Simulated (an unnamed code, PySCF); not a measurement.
**Question.** A design asks for mean static polarisability 58 to 75 bohr³ (HF/def2-TZVPD, PySCF); atomisation energy De 620 to 940 kJ/mol (CCSD(T)/CBS(def2-TZVPPD,def2-QZVPPD), the unnamed code); dipole moment 3 to 4.2 D (HF/def2-TZVPD, PySCF). Which of the computed substances qualify?

**Answer.** One answer among several that fit: 

```csv
substance,mean static polarisability,atomisation energy De,dipole moment,conditions
Cl2Sn (SMILES [Cl][Sn][Cl]),67.3 bohr³,784.0 kJ/mol,3.39 D,"gas phase, geometry PBE0-D3(BJ)/def2-TZVP; geometry B3LYP-D3(BJ)/def2-TZVP (unnamed code). Frozen core, no spin-orbit coupling"
```

Stability and synthesis are not judged here.
